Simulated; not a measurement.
An input:

Input:
```yaml
crystal:
  lattice:
    - [0.0, 3.0206012903, 3.0206012903]
    - [3.0206012903, 0.0, 3.0206012903]
    - [3.0206012903, 3.0206012903, 0.0]
  atoms:
    - { symbol: Ag, position: [0.0, 0.0, 0.0] }
    - { symbol: Ag, position: [0.25, 0.25, 0.25] }
kpoints:
  mp_grid: { grid: [9, 9, 9] }
  band_path:
    path:
      - [[0.0, 0.0, 0.0], [0.5, 0.0, 0.5], [0.625, 0.25, 0.625]]  # Γ-X-U
      - [[0.375, 0.375, 0.75], [0.0, 0.0, 0.0], [0.5, 0.5, 0.5], [0.5, 0.25, 0.75], [0.5, 0.0, 0.5]]  # K-Γ-L-W-X
    npoints: 12
basis: { xc_grid: 2 }
hamiltonian:
  xc: pbesol
  pseudopotentials: { paw: { folder: ./paw }, kind: paw_fr }
magnetization: { noncollinear: true, spin_orbit: true }
scf:
  n_extra_bands: 12
  convergence: { dr2_threshold: 0.0000000001 }
  occupations: { method: gaussian, width: 0.05 }
output: { eigenvalues: true }
```

Task: How many symmetry operations and irreducible k-points will the run report?

Result: 48 operations, 35 of 729 k-points.

Task: With a cutoff of 420 eV, how many plane waves at Γ?

Result: 1067.

It took very roughly 30 core-seconds on shared server cores.

Space group Fd-3m (diamond). The start of the workflow was typed in or built on a structure type; neither database checked (COD, Materials Project) lists it. It is not the phase usual at ambient conditions (space group No. 225). Symmetry was held in the PBEsol relaxation. At this level the phase is mechanically unstable. No spin polarisation was allowed.

Potentials: the earlier of the program's two PAW sets. The files were generated under PBE; for other functionals the program regenerates the frozen cores, and for LDA and PBEsol the local potential too.

The program is a plane-wave DFT code.
